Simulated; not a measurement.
HfO2:
```
HfO2
1.0
    5.04735     0.00000     0.00000
    0.00000     5.13989     0.00000
   -0.86825     0.00000     5.14320
Hf O
4 8
Direct
  0.27778   0.04275   0.20833
  0.72222   0.54275   0.29167
  0.72222   0.95725   0.79167
  0.27778   0.45725   0.70833
  0.07287   0.34079   0.33781
  0.92713   0.84079   0.16219
  0.92713   0.65921   0.66219
  0.07287   0.15921   0.83781
  0.44627   0.75850   0.48127
  0.55373   0.25850   0.01873
  0.55373   0.24150   0.51873
  0.44627   0.74150   0.98127
```

Cartesian axes are those of the cell as given.

**Question.** Give the high-frequency dielectric tensor and the Born effective charge tensors of the independent atoms from DFPT, LDA in a plane-wave PAW code.

**Answer.** 
ε∞:
```
5.07  0.00  0.15
0.00  5.10  0.00
0.15  0.00  4.76
```
Z* of atom 1 (Hf), rows: field, columns: displacement, in e:
```
 5.35  -0.40   0.23
-0.13   5.36   0.16
 0.25   0.36   4.77
```
Z* of atom 5 (O), rows: field, columns: displacement, in e:
```
-2.97   1.06  -0.23
 1.31  -2.60  -0.66
-0.19  -0.65  -2.23
```
Z* of atom 9 (O), rows: field, columns: displacement, in e:
```
-2.38   0.10   0.00
 0.17  -2.75   0.36
-0.05   0.43  -2.54
```

Born charges measure polarisation by displacement and can exceed the nominal ionic charges.

Space group P2_1/c. The LDA relaxation kept the symmetry of its start; of distortions, only those at the zone centre were tested. The run is not spin-polarised. Scalar-relativistic: spin–orbit coupling is off unless named, which matters more the heavier the elements.

Potentials: the later of the program's two PAW sets.
